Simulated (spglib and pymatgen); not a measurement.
Space group I4/mmm (No. 139); a = 8.574 Å, b = 8.574 Å, c = 7.062 Å, α = 90.00°, β = 90.00°, γ = 90.00°

```
atom  site  symmetry       x       y       z
----  ----  --------  ------  ------  ------
Mg      8h      m.2m  0.2991  0.2991  0.0000
Ga     16n       .m.  0.0000  0.2976  0.1821
Ga      4e       4mm  0.0000  0.0000  0.2942
```

The cell is strained by -2 % along [010]; perpendicular directions and fractional coordinates are kept.

Problem. What space group results, and how do the sites split?

Solution. Orthorhombic, point group mmm (order 8, from 16), Pearson symbol oI28. Sites in one of the equivalent settings:

Space group Immm (No. 71); a = 7.0617 Å, b = 8.4023 Å, c = 8.5737 Å, α = β = γ = 90.00°

```
atom  site  symmetry       x       y       z
----  ----  --------  ------  ------  ------
Mg      8l       m..  0.0000  0.2991  0.2991
Ga      8n       ..m  0.1821  0.2976  0.0000
Ga      8m       .m.  0.1821  0.0000  0.2976
Ga      4e       2mm  0.2942  0.0000  0.0000
```

The structure is the DFT-relaxed one (GGA, GGA+U or r2SCAN) of Materials Project entry mp-27668. Analysis: spglib and pymatgen, 0.01 Å.
